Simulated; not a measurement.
The relaxed structure here is a generated cell of CdGeAs2: the first start was made by a random draw of sites in a space group, and the end was not matched to a known phase here, so it may be hypothetical.

One stationary structure of CdGeAs2. Level of theory: PBE (plane waves to 420 eV, PAW, scalar-relativistic).

```
CELL_PARAMETERS angstrom
      3.92473     0.00000     0.00000
      0.00000     3.92473     0.00000
      0.00000     0.00000     5.59930
ATOMIC_POSITIONS crystal
  As 0.00000 0.00000 0.00000
  As 0.50000 0.50000 0.00000
  Cd 0.50000 0.50000 0.50000
  Ge 0.00000 0.00000 0.50000
```

### Question
Find the space group and the Wyckoff positions (tolerance 0.01 Å).

### Answer
Space group P4/mmm (No. 123); a = b = 3.925 Å, c = 5.599 Å, α = β = γ = 90.00°

```json
[
 {"atom": "As", "site": "1a", "symmetry": "4/mmm", "x": "0.0000", "y": "0.0000", "z": "0.0000"},
 {"atom": "As", "site": "1c", "symmetry": "4/mmm", "x": "0.5000", "y": "0.5000", "z": "0.0000"},
 {"atom": "Cd", "site": "1d", "symmetry": "4/mmm", "x": "0.5000", "y": "0.5000", "z": "0.5000"},
 {"atom": "Ge", "site": "1b", "symmetry": "4/mmm", "x": "0.0000", "y": "0.0000", "z": "0.5000"}
]
```

### Question
Give the shortest distances between elements (the closest pairs, up to four, under 3.6 Å).

### Answer
As–As 2.78 Å; Cd–Ge 2.78 Å; As–Cd 2.80 Å; As–Ge 2.80 Å.

```yaml
volume_per_atom: 21.56 Å³
density: 6.45 g/cm³
band_gap: no gap (metallic)
Density of states at the Fermi level: about 0.46 states/eV/atom (0.05 eV Fermi–Dirac broadening, 12×12×9 k-mesh)
```

No spin polarisation in the result.

The run could not lose the symmetry of its start, so the end can be a saddle point.

All atoms sit on sites fixed by symmetry, so only the cell could relax.
